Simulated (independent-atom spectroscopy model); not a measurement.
# BaAlSiH: photoelectron survey

Material: BaAlSiH, density 3.752 g/cm³ (from a DFT-relaxed cell). Peak areas are calculated for a homogeneous solid (computed cross sections, dipole angular factors, TPP-2M paths, tabulated binding energies of the elements, no chemical shifts). The TPP-2M gap parameter is set to 0, which shortens the paths if the solid is an insulator. At this photon energy non-dipole terms are ignored and TPP-2M is extrapolated. Listed are full shells bound by more than 14 eV, with kinetic energy above 150 eV and area above 1 % of the strongest (a doublet is listed only if both partners pass the cuts on binding and kinetic energy, and then whole if its stronger partner passes 1 %); Auger lines and the 2s levels of N, O and F are left out, and shallow levels are bands in real solids.

Conditions: photon energy 5414.7 eV, 60° between source and analyser.

```tsv
binding energy (eV)	assignment	relative intensity
14.8	Ba 5p3/2	3.5
17.0	Ba 5p1/2	2.0
30.3	Ba 5s	2.6
89.9	Ba 4d5/2	10.4
92.6	Ba 4d3/2	7.5
117.8	Al 2s	3.8
149.7	Si 2s	5.1
178.6	Ba 4p3/2	23.7
192.0	Ba 4p1/2	13.2
253.5	Ba 4s	14.2
780.5	Ba 3d5/2	53.5
795.7	Ba 3d3/2	38.6
1063.0	Ba 3p3/2	100.0
1137.0	Ba 3p1/2	54.4
1293.0	Ba 3s	50.3
1559.0	Al 1s	49.2
1839.0	Si 1s	60.9
```

No peak is listed for H: its lines are not excited, lie outside the range or fall under the cut.
